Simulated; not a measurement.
According to plane-wave PAW r²SCAN, As2Pt in the cubic phase (Pa-3; As on 8c, Pt on 4a) relaxes to a = 6.009 Å. As has 4 nearest neighbours from 2.42 Å (tetrahedral); Pt has 6 nearest neighbours from 2.51 Å (octahedral).

The Kohn–Sham gap is 0.36 eV (indirect).

The cell was relaxed with r²SCAN under the symmetry of its start. The run is not spin-polarised. Spin–orbit coupling is left out wherever it is not named.

Potentials: the later of the program's two PAW sets.
